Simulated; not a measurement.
**Calculated ¹³⁷Ba NMR of the central transition for Ba4Ge3S9Cl2**

Cell: a measured structure from the Crystallography Open Database (COD), ions relaxed with PBE at fixed cell.

```cif
data_Ba4Ge3S9Cl2
_symmetry_space_group_name_H-M 'P6_3'
_symmetry_Int_Tables_number 173
_cell_length_a 9.8200
_cell_length_b 9.8200
_cell_length_c 12.0544
_cell_angle_alpha 90.000
_cell_angle_beta 90.000
_cell_angle_gamma 120.000
loop_
_atom_site_label
_atom_site_type_symbol
_atom_site_symmetry_multiplicity
_atom_site_Wyckoff_symbol
_atom_site_fract_x
_atom_site_fract_y
_atom_site_fract_z
Ba1 Ba 6 c 0.6709 0.9238 0.0250
Ba7 Ba 2 b 0.6667 0.3333 0.2079
Ge Ge 6 c 0.8864 0.3323 0.8574
S15 S 6 c 0.9173 0.3400 0.0375
S21 S 6 c 0.7534 0.0722 0.2682
S27 S 6 c 0.6654 0.1139 0.7938
Cl33 Cl 2 b 0.3333 0.6667 0.9678
Cl35 Cl 2 a 0.0000 0.0000 0.9919
```

One atom of each set is listed.

The numbers come from a DFT calculation (PBE, plane waves and PAW, scalar-relativistic, 420 eV cutoff, Γ-centred 4×4×3 k-points, Fermi–Dirac smearing 0.02 eV).

¹³⁷Ba has I = 3/2 and Q = 236.0 mb (Pyykkö 2018); at 21.1 T its Larmor frequency is ν₀ = 100.5 MHz (from the bare nuclear moment; shielding lowers the observed one by a per cent or two). Only the quadrupole interaction is simulated: positions count from each site's isotropic chemical shift, and shift anisotropy, dipolar and J coupling are left out.

Simulated pattern of one Ba site (static powder, Gaussian broadening 200 kHz):

| offset (kHz) | height |
| --- | --- |
| -2243.2 | 1 |
| -2131.3 | 7 |
| -2019.3 | 24 |
| -1907.4 | 37 |
| -1795.4 | 40 |
| -1683.5 | 42 |
| -1571.5 | 44 |
| -1459.6 | 45 |
| -1347.6 | 48 |
| -1235.7 | 50 |
| -1123.7 | 53 |
| -1011.8 | 56 |
| -899.8 | 61 |
| -787.9 | 66 |
| -675.9 | 75 |
| -564.0 | 89 |
| -452.0 | 100 |
| -340.1 | 94 |
| -228.1 | 84 |
| -116.2 | 81 |
| -4.2 | 80 |
| 107.7 | 78 |
| 219.7 | 83 |
| 331.6 | 96 |
| 443.6 | 80 |
| 555.5 | 53 |
| 667.5 | 42 |
| 779.4 | 38 |
| 891.4 | 34 |
| 1003.3 | 22 |
| 1115.3 | 6 |
| 1227.2 | 1 |

(1) Which |C_Q| and η does the pattern imply?

Answers

(1) The pattern spans 3088 kHz before broadening and its centre of gravity is at -427 kHz, which fixes P_Q; the places of the horns and steps fix η. That gives P_Q = 41.4 MHz, |C_Q| = 38.8 MHz and η = 0.64, the values that the calculation gives site Ba1 (2 Cl at 2.96–3.08 Å, 7 S at 3.19–3.92 Å). The other sites have |C_Q| = 6.43 MHz. The sign of C_Q can't be read from the pattern.

With ν_Q/ν₀ up to 0.19, terms beyond second order are no longer negligible.

Without spin–orbit coupling (the program notes it for Ba) the gradients can shift by some per cent, and by up to a factor of two, as the program warns.

Cost: the run behind this (36 atoms in its input) needed 3 min (wall time) on 4 threads of Intel Xeon Platinum 8488C (Sapphire Rapids). Launch command: `dft run input.yaml --threads 4 --pin off --max-ram 8192MiB --backend cpu --events-out ev --progress --plain --runs-dir out`. The host was shared, and the program was a development build.
